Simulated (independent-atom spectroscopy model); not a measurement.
X-ray reflectivity of In / Si₃N₄ / GaN

Model calculation of the specular X-ray reflectivity by Parratt recursion with Névot-Croce roughness and Henke factors; no beam divergence or background; θ is the grazing angle of incidence, not 2θ. Photon energy 17479.3 eV; layers from the top.

| layer | density (g/cm³) | thickness (nm) | roughness of its top (nm) |
| --- | --- | --- | --- |
| In | 7.05 | 27.7 | 0.43 |
| Si₃N₄ | 2.73 | 3.78 | 0.42 |
| GaN | 6.15 | substrate | 0.45 |

(θ (°), log₁₀ R): (0.060, -0.01), (0.070, -0.01), (0.080, -0.01), (0.090, -0.02), (0.100, -0.02), (0.110, -0.02), (0.120, -0.03), (0.130, -0.03), (0.140, -0.04), (0.150, -0.06), (0.160, -0.13), (0.170, -0.30), (0.180, -1.50), (0.190, -0.83), (0.200, -0.71), (0.210, -1.05), (0.220, -2.37), (0.230, -1.65), (0.240, -1.21), (0.250, -1.21), (0.260, -1.53), (0.270, -2.48), (0.280, -2.53), (0.290, -1.77), (0.300, -1.61), (0.310, -1.72), (0.320, -2.12), (0.330, -3.32), (0.340, -2.81), (0.350, -2.19), (0.360, -2.04), (0.370, -2.13), (0.380, -2.48), (0.390, -3.35), (0.400, -3.46), (0.410, -2.71), (0.420, -2.50), (0.430, -2.53), (0.440, -2.76), (0.450, -3.26), (0.460, -3.74), (0.470, -3.29), (0.480, -3.03), (0.490, -2.98), (0.500, -3.09), (0.510, -3.31), (0.520, -3.51), (0.530, -3.55), (0.540, -3.52), (0.550, -3.53)

The reflectivity stays below one half from 0.18° on. Away from its ends the grid shows 7 minima deeper than 0.02 in log₁₀ R, and log₁₀ R is -3.5 at 0.55°.
